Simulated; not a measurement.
Problem. Free-standing sheets of CuF2, flat square MX2-type layer and RuF3, BiI3-type layer are relaxed with DFT-r²SCAN+D4 with PAW potentials. Aligned at the vacuum level, what band offsets and what type of junction result?

Solution. CuF2: VBM -7.16, CBM -5.17 eV; RuF3: VBM -6.70, CBM -6.28 eV. Valence offset 0.45 eV (RuF3 higher), conduction offset 1.11 eV (RuF3 lower): type I (straddling).

Natural alignment of Kohn–Sham levels: no interface dipole, strain or quasiparticle shift.

Spin orders computed, not proven ground states: CuF2, flat square MX2-type layer antiferromagnetic; RuF3, BiI3-type layer ferromagnetic. All cells were relaxed under the symmetry of their starts (and spin orders); stability against distortions was not tested throughout. No Hubbard U is applied. Spin–orbit coupling is left out wherever it is not named. Constructed layers (a layer type filled with these elements): CuF2, flat square MX2-type layer; RuF3, BiI3-type layer.

Potentials: the later of the program's two PAW sets.

Edges and masses are those of Kohn–Sham bands, whose gap is no quasiparticle gap.
